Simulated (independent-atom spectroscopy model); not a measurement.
LiErO₂: neutron scattering length density

Material: LiErO₂, density 6.831 g/cm³ (from a cell in the Crystallography Open Database). Calculated from tabulated bound coherent scattering lengths (real part) and cross sections, with absorption scaled as 1/v; nuclear scattering only. The compound holds a resonant absorber, so the scattering length and the 1/v rule are uncertain.

Input settings:

```yaml
task: "neutron"
elements: ["Li", "Er", "O"]
counts: [1, 1, 2]
density: 6.831   # g/cm^3
wavelength: 4.0   # A
hydrogen: "none present"
```

Wavelength 4 Å.

```
Scattering length density                                : 3.49 × 10⁻⁶ Å⁻²
Absorption coefficient                                   : 10.2 cm⁻¹
Incoherent coefficient                                   : 0.0403 cm⁻¹
N × coherent cross section (no crystal structure)        : 0.330 cm⁻¹
1/e length, absorption and incoherent                    : 0.978 mm
X-ray scattering length density at Cu Kα (rₑNΣf₁, Henke) : 43.6 × 10⁻⁶ Å⁻²
```
